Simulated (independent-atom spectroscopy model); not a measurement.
# X-ray reflectivity of CdTe / La₂O₃ / CuO / SrTiO₃

Model calculation of the specular X-ray reflectivity by Parratt recursion with Névot-Croce roughness and Henke factors; no beam divergence or background; θ is the grazing angle of incidence, not 2θ. Photon energy 8047.8 eV; layers from the top.

```tsv
layer	density (g/cm³)	thickness (nm)	roughness of its top (nm)
CdTe	5.15	19.1	0.73
La₂O₃	5.69	2.88	0.87
CuO	6.24	6.77	0.91
SrTiO₃	5.12	substrate	0.96
```

```csv
θ (°),log₁₀ R
0.08,-0.03
0.11,-0.04
0.14,-0.05
0.17,-0.07
0.2,-0.09
0.23,-0.12
0.26,-0.17
0.29,-0.28
0.32,-0.81
0.35,-0.94
0.38,-1.05
0.41,-1.62
0.44,-1.92
0.47,-1.69
0.5,-1.79
0.53,-2.17
0.56,-2.50
0.59,-2.37
0.62,-2.34
0.65,-2.53
0.68,-2.82
0.71,-2.95
0.74,-2.91
0.77,-2.95
0.8,-3.08
0.83,-3.19
0.86,-3.26
0.89,-3.37
0.92,-3.57
0.95,-3.71
0.98,-3.62
1.01,-3.53
1.04,-3.60
1.07,-3.86
1.1,-4.24
1.13,-4.29
1.16,-4.07
1.19,-4.00
1.22,-4.10
1.25,-4.33
```

The reflectivity stays below one half from 0.32° on. Away from its ends the grid shows 5 minima deeper than 0.02 in log₁₀ R, and log₁₀ R is -4.3 at 1.25°.
